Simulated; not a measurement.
TiAlB:
```yaml
crystal:
  lattice:
    - [1.62484, -7.28591, 0.00000]
    - [1.62484, 7.28591, 0.00000]
    - [0.00000, 0.00000, 3.03714]
  atoms:
    - { symbol: Al, position: [0.69464, 0.30536, 0.25000] }
    - { symbol: Al, position: [0.30536, 0.69464, 0.75000] }
    - { symbol: B, position: [0.47057, 0.52943, 0.75000] }
    - { symbol: B, position: [0.52943, 0.47057, 0.25000] }
    - { symbol: Ti, position: [0.08280, 0.91720, 0.75000] }
    - { symbol: Ti, position: [0.91720, 0.08280, 0.25000] }
```

Relaxed with PBEsol. Special points in fractions of this cell's reciprocal vectors: Γ (0.000, 0.000, 0.000); Y (-0.500, 0.500, 0.000); C0 (-0.262, 0.738, 0.000); Σ0 (0.262, 0.262, 0.000); Z (0.000, 0.000, 0.500); A0 (0.262, 0.262, 0.500); E0 (-0.262, 0.738, 0.500); T (-0.500, 0.500, 0.500); S (0.000, 0.500, 0.000); R (0.000, 0.500, 0.500).

Question: List the band energies nearest the Fermi level at these points for PBEsol in a plane-wave PAW code.

Answer: In eV from the Fermi level; about four levels below and three above (degenerate sets whole), none deeper than 8.9 eV; points with the same levels are listed once.

```tsv
k	below	above
Γ	-2.37 -2.22 -1.33 -1.08	1.06 1.91 2.06
Y	-2.46 -1.34 -1.16 -0.50	1.62 1.87 2.06
C0	-3.04 -2.76 -2.64 -0.61	0.67 0.89 1.12
Z	-1.75 -1.75 -1.16 -1.16	1.68 1.68 1.93 1.93
A0	-0.99 -0.99 -0.72 -0.72	2.73 2.73 3.01 3.01
T	-1.90 -1.90 -1.74 -1.74	1.60 1.60 1.82 1.82
S	-3.44 -3.05 -2.20 -0.69	0.68 0.89 1.12
R	-1.02 -1.02 -0.68 -0.68	2.69 2.69 2.97 2.97
```

Space group Cmcm. The start of the workflow was typed in or built on a structure type; neither database checked (COD, Materials Project) lists it. Its standing as an ambient phase is unchecked. Symmetry was held in the PBEsol relaxation; its stability against distortions is not shown here. No spin polarisation was allowed.

Potentials: the earlier of the program's two PAW sets. The files were generated under PBE; for other functionals the program regenerates the frozen cores, and for LDA and PBEsol the local potential too.
